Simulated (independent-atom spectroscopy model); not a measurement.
Simulated: angle-resolved photoelectron peak ratio of a uniform film on a substrate, with effective attenuation lengths from TPP-2M inelastic mean free paths (nominal band gaps) corrected for elastic scattering by the single-scattering albedo, Dirac-Hartree-Slater cross sections, magic-angle geometry in the dipole approximation. Angles are from the surface normal. Film Hf (12.81 g/cm³) on Si (2.33 g/cm³), photon energy 1253.6 eV, peaks Hf 4d5/2 (film) and Si 2s (substrate).

Attenuation lengths: 1.57 nm for the film peak in the film, 1.65 nm for the substrate peak in the film and 2.33 nm in the substrate.

Question: The model is R = R∞·[1 − exp(−d/(L_f cos θ))]/exp(−d/(L_s cos θ)), with L_f and L_s the lengths of the film and substrate peaks in the film, and R∞ = 5.053 the ratio of the two bulk signals. How thick is the film?

| emission angle (°) | film/substrate ratio |
| --- | --- |
| 0 | 7.73 |
| 10 | 7.91 |
| 20 | 8.50 |
| 30 | 9.66 |
| 40 | 11.8 |
| 45 | 13.6 |
| 50 | 16.1 |
| 55 | 20.1 |

Answer: d = 1.5 nm. At normal emission 1 − exp(−d/L_f) = 0.615 and exp(−d/L_s) = 0.402, which gives R ≈ 7.73.
